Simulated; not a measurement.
An input:

Input:
```yaml
crystal:
  lattice:
    - [-1.4874343778, 1.4874343778, 1.4874343778]
    - [1.4874343778, -1.4874343778, 1.4874343778]
    - [1.4874343778, 1.4874343778, -1.4874343778]
  atoms:
    - { symbol: V, position: [0.0, 0.0, 0.0] }
kpoints:
  mp_grid: { grid: [19, 19, 19] }
hamiltonian:
  xc: r2scan
  dispersion: d4
  pseudopotentials: { kind: paw }
scf:
  occupations: { method: gaussian, width: 0.1 }
relax:
  f_tol: 0.002
  max_steps: 60
  cell: { stress_tol: 0.015 }
output: { eigenvalues: true }
```

Problem. How many symmetry operations and irreducible k-points will the run report?

Solution. 48 operations, 220 of 6859 k-points.

Problem. With a cutoff of 500 eV, how many plane waves at Γ?

Solution. 321.

It took around 21 core-seconds (rough) on shared server cores.

Space group Im-3m (bcc (W type)). The cell was relaxed with r²SCAN+D4 under the symmetry of its start. The run is not spin-polarised. The pairwise dispersion correction was not fitted to metals.

Potentials: the later of the program's two PAW sets.

The program is a plane-wave DFT code.
